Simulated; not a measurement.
Input:

Input:
```yaml
crystal:
  lattice:
    - [4.85749, 0.0, 0.0]
    - [0.0, 3.21522, 0.0]
    - [0.0, 0.0, 4.95841]
  atoms:
    - { symbol: Pd, position: [0.25, 0.0, 0.812] }
    - { symbol: Pd, position: [0.75, 0.0, 0.188] }
    - { symbol: Te, position: [0.25, 0.5, 0.313] }
    - { symbol: Te, position: [0.75, 0.5, 0.687] }
kpoints:
  mp_grid: { grid: [5, 7, 5] }
basis: { xc_grid: 2 }
hamiltonian:
  xc: pbe
  pseudopotentials: { kind: paw }
scf:
  occupations: { method: gaussian, width: 0.05 }
relax:
  f_tol: 0.02
  max_steps: 150
  cell: {}
output: { eigenvalues: true }
```

Output (shortened):

```
Pseudopotential: Pd, paw, valence charge 18
Pseudopotential: Te, paw, valence charge 16
Functional definition: PBE
Crystal: 4 atoms, lattice volume = 77.440 Å³
Basis set: ecut = 420 eV, 1523 PW (Γ), exchange–correlation on 72×48×72 points (8 copies of the dense FFT grid, shifted against one another)
Bands: 41, of which v1, the nominal top of the filled ones, is band 34 counted from 1 (33 counted from 0)
Symmetry: 8 space group operations
Space group: Pmma (ITA 51), of the structure as read, at distance tolerance 4.3e-5 Å
k-points: 36 of 175
SCF 1 converged in 6 iterations: F = -27905.609236 eV  dr2 = 5.69e-9
relax step   1: F+E_penalty+E_count = -27905.60923636 eV  Δ(F+E_penalty+E_count) = +0.000e0 eV  max|allowed force component| = 1.193e0 eV/Å  Δτ_max = 0.0000 Å  P = +7.224 GPa  Ω = 77.440 Å³  (6 SCF iters, dr2 threshold 1.00e-7 eV, accepted)
Crystal: 4 atoms, lattice volume = 84.889 Å³
Basis set: ecut = 420 eV, 1679 PW (Γ), exchange–correlation on 72×48×72 points (8 copies of the dense FFT grid, shifted against one another)
SCF 2 converged in 7 iterations: F = -27905.940628 eV  dr2 = 7.86e-8
relax step   2: F+E_penalty+E_count = -27905.94062776 eV  Δ(F+E_penalty+E_count) = -3.314e-1 eV  max|allowed force component| = 2.122e-1 eV/Å  Δτ_max = 0.1949 Å  P = -2.539 GPa  Ω = 84.889 Å³  energy of the carried Pulay correction = -2.241e-3 eV  (7 SCF …
Crystal: 4 atoms, lattice volume = 83.143 Å³
Basis set: ecut = 420 eV, 1611 PW (Γ), exchange–correlation on 72×48×72 points (8 copies of the dense FFT grid, shifted against one another)
SCF 3 converged in 6 iterations: F = -27905.982399 eV  dr2 = 1.36e-7
relax step   3: F+E_penalty+E_count = -27905.98239936 eV  Δ(F+E_penalty+E_count) = -4.177e-2 eV  max|allowed force component| = 9.821e-2 eV/Å  Δτ_max = 0.0474 Å  P = -0.467 GPa  Ω = 83.143 Å³  energy of the carried Pulay correction = -1.734e-3 eV  (6 SCF …
Crystal: 4 atoms, lattice volume = 81.909 Å³
Basis set: ecut = 420 eV, 1587 PW (Γ), exchange–correlation on 72×48×72 points (8 copies of the dense FFT grid, shifted against one another)
SCF 4 converged in 6 iterations: F = -27906.010135 eV  dr2 = 2.84e-7
relax step   4: F+E_penalty+E_count = -27906.01013530 eV  Δ(F+E_penalty+E_count) = -2.774e-2 eV  max|allowed force component| = 1.691e-1 eV/Å  Δτ_max = 0.0522 Å  P = +1.011 GPa  Ω = 81.909 Å³  energy of the carried Pulay correction = -1.370e-3 eV  (6 SCF …
Crystal: 4 atoms, lattice volume = 80.377 Å³
Basis set: ecut = 420 eV, 1565 PW (Γ), exchange–correlation on 72×48×72 points (8 copies of the dense FFT grid, shifted against one another)
SCF 5 converged in 7 iterations: F = -27905.998369 eV  dr2 = 1.04e-7
relax step   5: F+E_penalty+E_count = -27905.99836868 eV  Δ(F+E_penalty+E_count) = +1.177e-2 eV  max|allowed force component| = 4.023e-1 eV/Å  Δτ_max = 0.1123 Å  P = +2.711 GPa  Ω = 80.377 Å³  energy of the carried Pulay correction = -9.087e-4 eV  (7 SCF …
Crystal: 4 atoms, lattice volume = 81.750 Å³
SCF 6 converged in 10 iterations: F = -27906.030126 eV  dr2 = 5.92e-12
relax step   6: F+E_penalty+E_count = -27906.03012590 eV  Δ(F+E_penalty+E_count) = -1.999e-2 eV  max|allowed force component| = 1.124e-1 eV/Å  Δτ_max = 0.0498 Å  P = +0.784 GPa  Ω = 81.750 Å³  energy of the carried Pulay correction = -1.322e-3 eV  (10 SCF iters, accepted)
Crystal: 4 atoms, lattice volume = 81.703 Å³
Basis set: ecut = 420 eV, 1575 PW (Γ), exchange–correlation on 72×48×72 points (8 copies of the dense FFT grid, shifted against one another)
SCF 7 converged in 6 iterations: F = -27906.048174 eV  dr2 = 3.27e-7
relax step   7: F+E_penalty+E_count = -27906.04817430 eV  Δ(F+E_penalty+E_count) = -1.805e-2 eV  max|allowed force component| = 5.937e-2 eV/Å  Δτ_max = 0.1000 Å  P = +0.311 GPa  Ω = 81.703 Å³  energy of the carried Pulay correction = -1.308e-3 eV  (6 SCF …
Crystal: 4 atoms, lattice volume = 81.931 Å³
SCF 8 converged in 6 iterations: F = -27906.051584 eV  dr2 = 4.41e-8
relax step   8: F+E_penalty+E_count = -27906.05158382 eV  Δ(F+E_penalty+E_count) = -3.410e-3 eV  max|allowed force component| = 3.736e-3 eV/Å  Δτ_max = 0.0459 Å  P = -0.077 GPa  Ω = 81.931 Å³  energy of the carried Pulay correction = -1.376e-3 eV  (6 SCF …
Crystal: 4 atoms, lattice volume = 81.878 Å³
SCF 9 converged in 6 iterations: F = -27906.051665 eV  dr2 = 1.91e-10
relax step   9: F+E_penalty+E_count = -27906.05166454 eV  Δ(F+E_penalty+E_count) = -8.072e-5 eV  max|allowed force component| = 5.067e-4 eV/Å  Δτ_max = 0.0053 Å  P = -0.006 GPa  Ω = 81.878 Å³  energy of the carried Pulay correction = -1.361e-3 eV  (6 SCF …
Crystal: 4 atoms, lattice volume = 81.878 Å³
SCF 10 converged in 6 iterations: F = -27906.053882 eV  dr2 = 1.22e-12
relax step  10: F+E_penalty+E_count = -27906.05388207 eV  Δ(F+E_penalty+E_count) = -2.218e-3 eV  max|allowed force component| = 5.104e-4 eV/Å  Δτ_max = 0.0000 Å  P = +0.046 GPa  Ω = 81.878 Å³  stress off target by 1.37e-1 GPa  SCF on the basis re-selected at …
Crystal: 4 atoms, lattice volume = 81.906 Å³
Basis set: ecut = 420 eV, 1567 PW (Γ), exchange–correlation on 72×48×72 points (8 copies of the dense FFT grid, shifted against one another)
SCF 11 converged in 6 iterations: F = -27906.053936 eV  dr2 = 2.46e-11
relax step  11: F+E_penalty+E_count = -27906.05393582 eV  Δ(F+E_penalty+E_count) = -5.374e-5 eV  max|allowed force component| = 1.307e-4 eV/Å  Δτ_max = 0.0007 Å  P = +0.009 GPa  Ω = 81.906 Å³  energy of the carried Pulay correction = -7.489e-6 eV  (6 SCF …
Crystal: 4 atoms, lattice volume = 81.906 Å³
SCF 12 converged in 7 iterations: F = -27906.053941 eV  dr2 = 2.30e-16
relax step  12: F+E_penalty+E_count = -27906.05394094 eV  Δ(F+E_penalty+E_count) = -5.122e-6 eV  max|allowed force component| = 1.312e-4 eV/Å  Δτ_max = 0.0000 Å  P = +0.009 GPa  Ω = 81.906 Å³  stress off target by 2.01e-2 GPa  SCF on the basis re-selected at …
SCF converged after 7 iterations
Stability not checked: this state was not tested for a lower state beside it, because too few of the mixer's solves of this state at the end of the SCF gave a …
Free energy (F): -27906.053941 eV
Harris-Foulkes:  -27906.053941 eV  (|F-HF|=3.64e-12)
Internal energy: -27906.051439 eV  (E = F + TS)
E sigma→0 (E₀):  -27906.052690 eV
Entropy (-TS):   -0.002502 eV (-0.626 meV/atom)
Fermi energy:    15.900544 eV
--- Per-component energies (eV) ---
  E_band       = -759.456587
  E_kinetic    = 1390.994239
  E_local      = -5878.475123  (includes V_loc(G=0)·N_el)
  E_nonlocal   = -183.280602
  E_hartree    = 2981.761033
  E_xc         = -586.028358
  E_vxc        = -631.571538  (∫ρ·V_xc dr)
  E_paw        = -16826.752827  (= ΣΔE_a)
  E_vpaw       = -1420.645668  (= ΣTr[D̂ρ^β])
  E_aug_tail   = 0.000040  (compensation charges beyond the density's cutoff)
  E_ewald      = -8804.269840
  E_smearing   = -0.002502  (= −TS)
  E_closure    =  0.000000  (closes the sum)
  Σ components = -27906.053941   (vs F -27906.053941, Δ=0.00e0)
--- Forces (eV/Å), atoms counted from 1 ---
  atom   1  Pd     0.00000000     0.00000000    -0.00004586
  atom   2  Pd     0.00000000     0.00000000     0.00004586
  atom   3  Te     0.00000000     0.00000000    -0.00013121
  atom   4  Te     0.00000000     0.00000000     0.00013121
  max |Σ_I F_I| component: 0.00e0 eV/Å
--- Stress (GPa, compression-positive) ---
        0.002770       0.000000       0.000000
        0.000000       0.020067       0.000000
        0.000000       0.000000       0.003360
  P = ⅓ Tr σ = 0.0087 GPa (0.087 kbar)
--- Band table (eV; the first three rows and the last of 36) ---
  k-point 0: bands = ["-68.6277", "-68.6262", "-34.4012", "-34.4012", "-34.3846", "-34.3846", "-34.3797", "-34.3768", "-22.0088", "-21.9956", "-21.9906", "-21.9803", "-21.9768", "-21.9768", "-21.9752", "-21.9699", "-21.9699", "-21.9650", "1.8720", "4.4342", …
  k-point 1: bands = ["-68.6275", "-68.6263", "-34.3997", "-34.3996", "-34.3863", "-34.3862", "-34.3795", "-34.3771", "-22.0046", "-21.9941", "-21.9890", "-21.9817", "-21.9765", "-21.9761", "-21.9760", "-21.9705", "-21.9704", "-21.9692", "2.0844", "4.1746", …
  k-point 2: bands = ["-68.6272", "-68.6267", "-34.3957", "-34.3955", "-34.3906", "-34.3903", "-34.3788", "-34.3779", "-21.9937", "-21.9902", "-21.9855", "-21.9848", "-21.9802", "-21.9801", "-21.9744", "-21.9740", "-21.9722", "-21.9718", "2.6759", "3.4813", …
  k-point 35: bands = ["-68.6266", "-68.6264", "-34.4017", "-34.4001", "-34.3900", "-34.3897", "-34.3840", "-34.3824", "-21.9938", "-21.9902", "-21.9829", "-21.9823", "-21.9817", "-21.9815", "-21.9747", "-21.9740", "-21.9644", "-21.9625", "4.0347", "4.2662", …
--- Relaxed structure (10 steps of the walk, 9 accepted, 2 SCFs on fresh bases) ---
  F+E_penalty+E_count = -27906.05394094 eV   max|allowed force component| = 1.312e-4 eV/Å   (the final SCF, on the basis selected at the relaxed cell)
  cell:  # Å, volume = 81.9061 Å³
    - [4.824444062737392, 0.0, 0.0]
    - [0.0, 3.5190535853029017, 0.0]
    - [0.0, 0.0, 4.824395643805301]
  atoms:
    - { symbol: Pd, position: [0.25, -3.4211388289180104e-49, 0.7500213565690488] }
    - { symbol: Pd, position: [0.75, -6.842277657836021e-49, 0.2499786434309515] }
    - { symbol: Te, position: [0.25, 0.5, 0.25001009629380805] }
    - { symbol: Te, position: [0.75, 0.5, 0.7499899037061921] }
```

Cost: around 60 core-seconds (rough) on shared cores.

Space group P4/mmm (nearly CsCl type). The start of the workflow was typed in or built on a structure type; neither database checked (COD, Materials Project) lists it. COD files the formula under space group No. 194. Whether it is the stable phase at ambient conditions was not checked. The cell lies within 0.08 Å of space group Pm-3m (CsCl type). The stress has all but vanished, so the slight stretch along b is not left over from an unfinished relaxation. The 5×7×5 k-mesh lacks cubic symmetry, though, and may contribute to it; denser meshes were not tried. The cell was relaxed with PBE under the symmetry of its start; its stability against distortions is not shown here. No spin polarisation was allowed. Spin–orbit coupling is left out wherever it is not named.

Potentials: the later of the program's two PAW sets.

The program is a plane-wave DFT code.
